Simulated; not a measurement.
With r²SCAN in a plane-wave PAW code, NiRhN₂ in the trigonal phase (R-3m; Rh on 3b, Ni on 3a, N on 6c) relaxes to a = 2.940 Å, c = 17.383 Å. Rh has 6 nearest neighbours from 2.04 Å (octahedral); Ni has 2 nearest neighbours from 1.76 Å (linear). Its formation energy from the elements is 0.62 eV/atom, with no fitted shifts.

Electronic character: metallic (no gap). The magnetic state found is non-magnetic (starting moments vanished).

Bader charges are Rh +1.23, Ni +0.64, N -0.94 e.

The start of the workflow was typed in or built on a structure type; neither database checked (COD, Materials Project) lists it. Its standing as an ambient phase is unchecked. Symmetry was held in the r²SCAN relaxation; whether a distortion lowers the energy is not shown. The workflow began spin-polarised and lost its moments. Its formation energy is positive at this level, so the cell may be metastable or incomplete. The references are the lowest solids computed at this level, not always the standard phases (solids in place of the gases). Spin–orbit coupling is left out wherever it is not named.

Potentials: the earlier of the program's two PAW sets. The files were generated under PBE; for other functionals the program regenerates the frozen cores, and for LDA and PBEsol the local potential too.
